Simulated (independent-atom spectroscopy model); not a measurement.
X-ray fluorescence of CmCl₃

Material: CmCl₃, density 5.955 g/cm³ (from a cell in the Crystallography Open Database). Calculated with the Sherman equation for a thick sample under monochromatic light: primary fluorescence only, ideal detector. Only a fixed set of main lines is modelled (Kα, Kβ; from Sc Lℓ, Lη, Lα, Lβ1-4,6,15, Lγ1-3; from Gd Mα and Mβ, which are rough), and Siegbahn partners within 80 eV are merged at their weighted mean. Lines under 1 keV or 0.3 % are left out.

Conditions: 40 keV photons, incidence 90°, take-off 30° from the surface.

```
energy (keV)  assignment  relative intensity  depth (μm)
       3.538    Cm Mα1,2                 2.1         1.1
       3.740       Cm Mβ                 1.6         1.3
      12.633       Cm Lℓ                 5.0         8.7
      14.746      Cm Lα2                11.0          12
      14.961      Cm Lα1               100.0          13
      17.286      Cm Lβ6                 2.6          17
      17.314       Cm Lη                 2.3          18
      18.103   Cm Lβ2,15                35.8          19
      18.589      Cm Lβ4                11.6          20
      19.427      Cm Lβ1                53.7          12
      19.688      Cm Lβ3                 5.3          12
      22.735      Cm Lγ1                18.3          17
      23.028      Cm Lγ2                 2.7          17
      23.319      Cm Lγ3                 2.6          18
```

The depth is the 1/e sampling depth of each line in this geometry.

No peak is listed for Cl: its lines are not excited, lie outside the range or fall under the cut.
